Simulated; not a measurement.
# ThAgGe in the BaPtSb-type structure

The computed numbers are results of PBEsol, scalar-relativistic (no spin polarisation) in a plane-wave PAW code at 420 eV, 8×8×8 k-mesh, Gaussian smearing of 0.05 eV. The datasets are the program's generated set soft_2.

```cif
data_structure
_symmetry_space_group_name_H-M 'P-6m2'
_symmetry_Int_Tables_number 187
_cell_length_a 4.3796
_cell_length_b 4.3796
_cell_length_c 4.0207
_cell_angle_alpha 90.000
_cell_angle_beta 90.000
_cell_angle_gamma 120.000
_cell_volume 66.79
loop_
_atom_site_label
_atom_site_type_symbol
_atom_site_symmetry_multiplicity
_atom_site_Wyckoff_symbol
_atom_site_fract_x
_atom_site_fract_y
_atom_site_fract_z
_atom_site_occupancy
Th1 Th 1 a 0.00000 0.00000 0.00000 1
Ag1 Ag 1 f 0.66667 0.33333 0.50000 1
Ge1 Ge 1 d 0.33333 0.66667 0.50000 1
```

The start was a prototype's sites filled with these elements, not a measured cell.

The cell above was scaled in volume, and shape and atoms were relaxed at each volume within its symmetry. Energies are counted from the cell above.

The cell is relaxed to zero pressure at this level.

```
V (Å³/atom)  ΔE (meV/atom)  P from the stress (GPa)
     21.372          12.44                     4.66
     21.818           2.96                     2.20
     22.263           0.00                     0.00
     22.708           2.91                    -1.99
     23.153          11.06                    -3.79
```

Do the energies and the pressures agree? Compare −ΔE/ΔV between neighbouring points (1 meV/Å³ = 0.1602 GPa) with the mean of their pressures.

```tsv
interval (Å³/atom)	−ΔE/ΔV (GPa)	mean P (GPa)
21.37 to 21.82	3.4	3.4
21.82 to 22.26	1.1	1.1
22.26 to 22.71	-1.0	-1.0
22.71 to 23.15	-2.9	-2.9
```
They differ by 0.05 GPa at most.

What do the two routes give for V0, B0 and B0′?

A third-order Birch–Murnaghan fit of the energies: V0 = 22.26 Å³/atom, B0 = 105 GPa, B0′ = 4.5. A polynomial of P in ln V, with B = −dP/d ln V at P = 0: V0 = 22.26 Å³/atom, B0 = 105 GPa, B0′ = 4.2.

B0·V0 = 105.4 GPa × 22.26 Å³ = 14.64 eV/atom sets the scale: near the minimum ΔE ≈ ½ B0 V0 x², with x = V/V0 − 1, and a pressure of 1.1 GPa squeezes the volume by about 1 %. At the ends of the curve: x = −4.0 % predicts 11.6 meV/atom and the run gives 12.4; x = +4.0 % predicts 11.9 meV/atom and the run gives 11.1. The lopsidedness is anharmonic: atoms resist being pushed together more than being pulled apart.

Scalar-relativistic only: spin–orbit splittings of the heavy atoms' levels are missing. The cell is a metal with an odd number of electrons, and spin polarisation wasn't tried.

Wall-clock times with 3 atoms in the input, where recorded: PBEsol single point, 15 s; PBEsol fixed-volume relaxation (4 runs), 14 to 16 s each. They ran on 4 threads (processor not recorded). Each time covers all that its run computed. The program was a development build.
